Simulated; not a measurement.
ZrSi:
Space group Cmcm (No. 63); a = 3.706 Å, b = 9.819 Å, c = 3.718 Å, α = 90.00°, β = 90.00°, γ = 90.00°

```csv
atom,site,symmetry,x,y,z
Zr,4c,m2m,0.0000,0.6453,0.2500
Si,4c,m2m,0.0000,0.0786,0.7500
```
(The calculation used a cell of 4 atoms; values per cell refer to that cell.)

Relaxed at zero pressure with LDA (plane waves, PAW).

### Question
The volume is lowered by 9 % and shape and atoms relax at that volume. What pressure results, and how do the axes share the change?

### Answer
18.1 GPa; a -3.7 %, b -2.8 %, c -2.8 %; the energy rises by 79 meV/atom.

### Question
Give the new structure.

### Answer

Space group Cmcm (No. 63); a = 3.568 Å, b = 9.547 Å, c = 3.614 Å, α = β = γ = 90.00°

| atom | site | symmetry | x | y | z |
|---|---|---|---|---|---|
| Zr | 4c | m2m | 0.0000 | 0.6465 | 0.2500 |
| Si | 4c | m2m | 0.0000 | 0.0779 | 0.7500 |

The phase is kept; no other phase was compared at this pressure.

The workflow started from a Materials Project entry (that database holds measured and hypothetical structures alike); the Crystallography Open Database files this formula in space group No. 63, but the cells were not matched. Its standing as an ambient phase is unchecked. Symmetry was held in the LDA relaxation; of distortions, only those at the zone centre were tested. The run is not spin-polarised.

Potentials: the later of the program's two PAW sets.
